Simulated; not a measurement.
# How far is this TiBr from the hull?

Theory: DFT PBE, scalar-relativistic, plane waves, PAW. All cells share a 420 eV cutoff and Γ-centred k meshes spaced at most about 0.3 Å⁻¹ (about 0.25 or finer for metals, 2π included). Spin is collinear.

Energies over the elements count from the elements' standard structures at the same level, with no fitted energy shifts. The references include crystalline Br.

These are static total energies at zero pressure. Weakly bound directions are ill-defined at this level, which has no dispersion term (TiBr3 P-1). In such compounds of Ti a zero gap at this level may well be an artefact, since no Hubbard U is applied. The reference form of Br is held partly by dispersion forces, which this level lacks. Another magnetic order may lie lower.

The competitors are the elements and 3 reference phases of this chemical system (from databases or known types: TiBr2, TiBr3, TiBr4), relaxed at the same level; some compounds that the Crystallography Open Database lists (Ti7Br16) aren't among them, so the margin is a lower bound.

The candidate was reached from: ScAg type (Pm-3m).

```cif
data_structure
_symmetry_space_group_name_H-M 'Pm-3m'
_symmetry_Int_Tables_number 221
_cell_length_a 3.2761
_cell_length_b 3.2761
_cell_length_c 3.2761
_cell_angle_alpha 90.000
_cell_angle_beta 90.000
_cell_angle_gamma 90.000
_cell_volume 35.16
loop_
_atom_site_label
_atom_site_type_symbol
_atom_site_symmetry_multiplicity
_atom_site_Wyckoff_symbol
_atom_site_fract_x
_atom_site_fract_y
_atom_site_fract_z
_atom_site_occupancy
Ti1 Ti 1 a 0.00000 0.00000 0.00000 1
Br1 Br 1 b 0.50000 0.50000 0.50000 1
```

Q: Where does it stand against these competitors?

A: Not stable. Its formation energy is -0.017 eV/atom. The lowest competing mixture at this composition is this:

```
phase  space group   source  share of atoms  ΔE_f (eV/atom)
   Ti            -  element          0.3333         -0.0055
TiBr3  P-1 (No. 2)      COD          0.6667          -1.231
```

The lowest database cell of Ti (-0.0055) lies slightly below the reference, hence the non-zero entry.

The mixture lies at -0.823 eV/atom, and the candidate lies at least 0.81 eV/atom above it. The candidate matches no cell in the subsets of the Crystallography Open Database and the Materials Project at hand. A phase this far over the hull is unlikely to be made. It has the caesium chloride type. It carries parallel moments up to 0.7 μB.
